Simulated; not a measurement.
### Question
Each is relaxed and computed with plane-wave PAW r²SCAN. Which is the only metal?
A. AlGaAs2, P-4m2 (Pearson symbol tP8)
B. AlGa3As4, P-4m2 (Pearson symbol tP8)
C. GaN, I4mm (Ga on 2a, N on 2a)
D. GaAs, β-tin-like cell, I-4m2 (Ga on 2c, As on 2a)

### Answer
D, GaAs, I-4m2 (Ga on 2c, As on 2a). GaAs: metal (in this β-tin-like cell, unlike semiconducting zinc blende); AlGa3As4: gap 1.29 eV (direct); AlGaAs2: gap 1.63 eV (direct); GaN: gap 0.75 eV (indirect). Typed or built starts, not in the databases checked: AlGa3As4, P-4m2 (Pearson symbol tP8); AlGaAs2, P-4m2 (Pearson symbol tP8). Not the usual ambient phase: GaAs, I-4m2 (Ga on 2c, As on 2a); GaN, I4mm (Ga on 2a, N on 2a). All cells were relaxed under the symmetry of their starts (and spin orders); stability against distortions was not tested throughout. Spin–orbit coupling is left out wherever it is not named.

Potentials: the earlier of the program's two PAW sets. The files were generated under PBE; for other functionals the program regenerates the frozen cores, and for LDA and PBEsol the local potential too.
